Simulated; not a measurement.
**Relaxation of Ti₂AlV₅**

Method: DFT PBEsol, scalar-relativistic, plane waves, PAW. (420 eV cutoff, 8×8×8 k-mesh, Gaussian smearing of 0.10 eV, collinear spin)

What was changed: 5 of 6 Al sites taken by V, cell and atoms relaxed.

The starting moments were lost, and the run ended without a moment.

Command:

```bash
dft run input.yaml --threads 1 --pin off --max-ram 2560MiB --backend cpu --events-out ev --progress --plain --runs-dir out
```

Input:

```yaml
crystal:
  lattice:
    - [-3.8554566184, 3.8554566184, 0.0]
    - [0.0, 3.8554566184, -3.8554566184]
    - [-3.8554566184, 0.0, -3.8554566184]
  atoms:
    - { symbol: Ti, position: [0.5, 0.5, 0.5] }
    - { symbol: Ti, position: [0.0, 0.0, 0.0] }
    - { symbol: V, position: [0.0, 0.5, 0.5], spin: 2.0 }
    - { symbol: Al, position: [0.5, 1.0, 0.0] }
    - { symbol: V, position: [0.0, 0.0, 0.5], spin: 2.0 }
    - { symbol: V, position: [0.5, 0.5, 0.0], spin: 2.0 }
    - { symbol: V, position: [0.5, 0.0, 0.5], spin: 2.0 }
    - { symbol: V, position: [1.0, 0.5, 0.0], spin: 2.0 }
basis:
  ecutwfc: 420
kpoints:
  mp_grid: { grid: [8, 8, 8] }
hamiltonian:
  xc: pbesol
scf:
  occupations: { method: gaussian, width: 0.1 }
output:
  forces: true
  stress: true
  eigenvalues: true
  populations: true
magnetization:
  spin_polarized: true
relax:
  adjacent_minimum: "off"
  f_tol: 0.015
  max_steps: 60
  cell: { stress_tol: 0.15 }
```

F is the free energy. Steps run on the plane waves of an earlier cell, but the last one, and at times one on the way, on a freshly chosen basis, so a repeated geometry can differ a little in energy.

Steps:

```
step F − F(1) (eV) largest force component (eV/Å) V (Å³/atom) P (GPa)
   1         0.0000                           0.000       14.327    -1.09
   2        -0.0246                           0.000       14.192     0.37
   3        -0.0618                           0.000       13.600     7.27
   4        -0.0952                           0.000       13.917     3.36
   5        -0.1641                           0.000       14.083     1.01
   6        -0.1764                           0.000       14.155    -0.01
   7        -0.1779                           0.000       14.140     0.03
   8        -0.1881                           0.000       14.140     0.25
   9        -0.1886                           0.000       14.158     0.01
  10        -0.1886                           0.000       14.158     0.02
```

Relaxed structure:

```xyz
8
Lattice="-3.6505 3.6505 0.0000 0.0000 3.6505 -4.2498 -3.6505 0.0000 -4.2498" Properties=species:S:1:pos:R:3 pbc="T T T"
Ti   -3.6505    3.6505   -4.2498
Ti    0.0000    0.0000    0.0000
V    -1.8252    1.8252   -4.2498
Al   -1.8252    5.4757   -4.2498
V    -1.8252    0.0000   -2.1249
V    -1.8252    3.6505   -2.1249
V    -3.6505    1.8252   -2.1249
V    -3.6505    5.4757   -2.1249
```

The structure is tetragonal, space group I4/mmm (No. 139). The conventional cell has a = 5.163 Å, b = 5.163 Å, c = 8.500 Å, α = 90.00°, β = 90.00°, γ = 90.00°. Ti (site symmetry mmm) is surrounded by 10 V at 2.58 to 2.80 Å and 2 Al at 2.58 Å. Around V (site symmetry 4/mmm) lie 4 Ti at 2.58 Å and 8 V at 2.80 Å. Al (site symmetry 4/mmm) has 4 Ti at 2.58 Å and 8 V at 2.80 Å as nearest neighbours. V (site symmetry 2/m) is surrounded by 6 V at 2.58 to 2.80 Å and 4 Ti at 2.80 Å and 2 Al at 2.80 Å.

The run converged. Time: 9.2 min on 1 thread of Intel(R) Xeon(R) Platinum 8375C CPU @ 2.90GHz (Ice Lake) (shared host), peak memory 0.95 GiB.